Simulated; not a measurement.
Input:

Relaxed Mg2Sn (antifluorite type, space group Fm-3m):

```
CELL_PARAMETERS angstrom
      0.00000     6.81611     6.81611
      3.40806     3.40806     6.81611
      3.40806     3.40806     0.00000
ATOMIC_POSITIONS crystal
  Sn 0.00000 0.00000 0.00000
  Sn 0.50000 0.00000 0.00000
  Mg 0.00000 0.25000 0.25000
  Mg 0.50000 0.25000 0.25000
  Mg 0.00000 0.75000 0.75000
  Mg 0.50000 0.75000 0.75000
```

A phonon eigenvector at X = (0.5, 0.5, 0.0) is frozen into this cell: atom i moves by Q times the vector below, so Q is the largest atomic displacement, in Å. The cell is held. It is one choice among 2 degenerate patterns. (q is in reciprocal vectors of the primitive cell; the cell shown is doubled to hold the pattern.)

```
atom      x       y      z
----  -----  ------  -----
Mg3   0.000  -1.000  0.000
Mg4   0.000   1.000  0.000
Mg5   0.000   1.000  0.000
Mg6   0.000  -1.000  0.000
```

Atoms not listed stay in place.

Method: PBE (plane waves to 420 eV, PAW, scalar-relativistic). k mesh 12×12×12 (Γ-centred), Fermi-Dirac smearing 0.05 eV. Energies are smeared free energies. With partly filled bands, energies and forces of such displacements shift with the k mesh and the smearing. At this level the bands of Mg2Sn touch or barely overlap; measurements give the solid a gap. Mg2Sn was relaxed with its symmetry unable to fall. ΔE is measured from the undisplaced structure.

The scan covers Q from -0.100 to 0.100 Å in 13 points.

Question: Which space group does the distorted structure have?

Answer: Cmce (No. 64), lowered from Fm-3m.

Question: Is this a single well or a double well?

Answer: A single well with its minimum at or next to zero displacement.

Question: What is the energy change at Q = 0.100 Å?

Answer: 39.8 meV/cell.

Question: What harmonic wavenumber does the curvature at Q = 0 give?

Answer: 149 cm⁻¹.

(For displaced atoms, the force is minus the slope of the energy, and its curvature is a force constant, which sets phonon frequencies.)
